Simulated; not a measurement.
CoAs (NiAs type, P6_3/mmc) at seven volumes, DFT-PBEsol with PAW potentials, shape and atoms relaxed at each. One row is withheld.

```json
[
 {"V (Å³/atom)": "12.014", "P (GPa)": "21.72"},
 {"V (Å³/atom)": "12.410", "P (GPa)": "13.20"},
 {"V (Å³/atom)": "12.806", "P (GPa)": "6.03"},
 {"V (Å³/atom)": "13.202", "P (GPa)": "0.00"},
 {"V (Å³/atom)": "13.598", "P (GPa)": "-5.08"},
 {"V (Å³/atom)": "13.994", "P (GPa)": "?"},
 {"V (Å³/atom)": "14.391", "P (GPa)": "-12.92"}
]
```

### Question
Fit the shown pressures and predict the withheld one.

### Answer
P = (3/2)B₀(x^(7/2) − x^(5/2))[1 + (3/4)(B′ − 4)(x − 1)] with x = (V₀/V)^(2/3). Least squares on the six rows gives V₀ = 13.202 Å³/atom, B₀ = 184 GPa, B′ = 4.76. At V = 13.994, x = 0.9619 and P = -9.33 GPa. The run itself gave -9.34 GPa.

The start of the workflow was typed in or built on a structure type; neither database checked (COD, Materials Project) lists it. COD files the formula under space group No. 63, so this cell is another polymorph or a model. Whether it is the stable phase at ambient conditions was not checked. The PBEsol relaxation kept the symmetry of its start; of distortions, only those at the zone centre were tested. The workflow began spin-polarised and lost its moments. The volume moved by -19 % from the start of the relaxation.

Potentials: the earlier of the program's two PAW sets. The files were generated under PBE; for other functionals the program regenerates the frozen cores, and for LDA and PBEsol the local potential too.
